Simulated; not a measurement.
# Settings compared: ZrOs

The command:

```bash
dft run input.yaml --threads 1 --pin off --max-ram 2560MiB --backend cpu --events-out ev --progress --plain --runs-dir out
```

input.yaml:

```yaml
crystal:
  lattice:
    - [3.111506, 0.0, 0.0]
    - [0.0, 3.111506, 0.0]
    - [0.0, 0.0, 3.111506]
  atoms:
    - { symbol: Os, position: [0.5, 0.5, 0.5] }
    - { symbol: Zr, position: [0.0, 0.0, 0.0] }
  symmetry: { tolerance: 0.0003 }
kpoints:
  mp_grid: { grid: [6, 6, 6], shift: [0, 0, 0] }
magnetization:
  spin_polarized: false
scf:
  occupations: { method: fermi_dirac }
hamiltonian:
  pseudopotentials: { kind: paw }
  xc: r2scan
basis:
  ecutwfc: 500
output:
  forces: true
  stress: true
  eigenvalues: true
```

Origin of the cell: a known structure type with other elements, at an estimated volume, so it need not be a known compound.

The smearing width isn't typed, so it takes its default of 0.1 eV.

Output of this run (shortened):

```
SCF iter   1: F=—  HF=-15593.168916 eV  Δρ=1.31e-2  dr2=5.55e-2  dr2_τ=9.23e-2
SCF iter   2: F=—  HF=-15593.254322 eV  Δρ=6.37e-3  dr2=5.10e-3  dr2_τ=2.31e-3
SCF iter   3: F=—  HF=-15593.256618 eV  Δρ=1.96e-3  dr2=3.94e-4  dr2_τ=1.48e-4
SCF iter   4: F=—  HF=-15593.256832 eV  Δρ=2.87e-4  dr2=2.27e-5  dr2_τ=5.64e-6
SCF iter   5: F=—  HF=-15593.256815 eV  Δρ=6.92e-5  dr2=3.82e-7  dr2_τ=6.77e-8
SCF iter   6: F=-15593.256816 eV  HF=-15593.256816 eV  Δρ=5.26e-6  dr2=2.52e-9  dr2_τ=6.06e-10
SCF 1 converged in 6 iterations: F = -15593.256816 eV  dr2 = 2.52e-9
SCF converged after 6 iterations
Free energy (F): -15593.256816 eV
Harris-Foulkes:  -15593.256816 eV  (|F-HF|=4.50e-9)
Internal energy: -15593.235036 eV  (E = F + TS)
E sigma→0 (E₀):  -15593.245926 eV
Entropy (-TS):   -0.021780 eV (-10.890 meV/atom)
Fermi energy:    23.640965 eV
--- Per-component energies (eV) ---
  E_band       = -115.159388
  E_kinetic    = 911.935845
  E_local      = -1333.986248  (includes V_loc(G=0)·N_el)
  E_nonlocal   = 78.726832
  E_hartree    = 514.676165
  E_xc         = -414.190054
  E_vxc        = -533.319860  (∫ρ·V_xc dr)
  E_paw        = -12011.157840  (= ΣΔE_a)
  E_vpaw       = -299.114948  (= ΣTr[D̂ρ^β])
  E_aug_tail   = -0.000117  (compensation charges beyond the density's cutoff)
  E_vtau       = 31.247111  (kinetic-family band-sum trace: ∫τ·v_τ [+ j·A + Jᵃ·Aᵃ] dr)
  E_ewald      = -3338.689865
  E_core_change = -0.549754  (= ΣΔE_core)
  E_smearing   = -0.021780  (= −TS)
  Σ components = -15593.256816   (vs F -15593.256816, Δ=0.00e0)
--- Forces (eV/Å), atoms counted from 1 ---
  atom   1  Os     0.000000    -0.000000    -0.000000
  atom   2  Zr    -0.000000     0.000000     0.000000
  max |Σ_I F_I| component: 0.0 eV/Å
--- Stress (GPa, compression-positive) ---
       44.647343      -0.000000       0.000000
       -0.000000      44.647343       0.000000
        0.000000       0.000000      44.647343
  P = ⅓ Tr σ = 44.6473 GPa (446.473 kbar)
```

The same input was run again with these changes:

1. `scf.mixing.preconditioner` default → none; `accuracy` default → low; `basis.ecutwfc` 500 → "58.8 Ry"
2. `basis.ecutwfc` 500 → "14.7 Ry"; `scf.occupations.method` fermi_dirac → tetrahedron
3. `scf.occupations.method` fermi_dirac → gaussian; `scf.occupations.width` default → 0.005
4. `kpoints.mp_grid.grid` [6, 6, 6] → [8, 8, 8]; `crystal.symmetry` { tolerance: 0.0003 } → { detect: false }

```
 run        end  SCF iterations  P (GPa)  max force component (eV/Å)  moment (μB)  ΔE(σ→0) (meV/atom)
base  converged               6    44.65                       0.000            –                   0
   1  converged               8    44.64                       0.000            –               -4.19
   2  converged               7    46.83                       0.000            –             4402.78
   3  converged               8    44.72                       0.000            –                0.14
   4  converged               6    43.86                       0.000            –              -35.96
```

Energies are compared only where functional, datasets, charge and starting cell are the same.

Not properties of the system: run 1 (too coarse or loose: `accuracy` = low), run 2 (too coarse or loose: `basis.ecutwfc` = "14.7 Ry").

Caveats of the base run: no moments, though an odd count or open d shells may carry them; no spin-orbit coupling, though heavy elements are present; the given cell is far from equilibrium, with atoms too close or a volume far off; the k mesh is coarse if the cell is a metal.

Run 2: forces and stress under tetrahedra may miss the slope of the energy; the cutoff lies below the datasets' advice.

The base run ran for 1.8 s on 1 thread of Arm Neoverse V2, with other jobs on the host, peak memory 0.34 GiB, from the program's own first density.
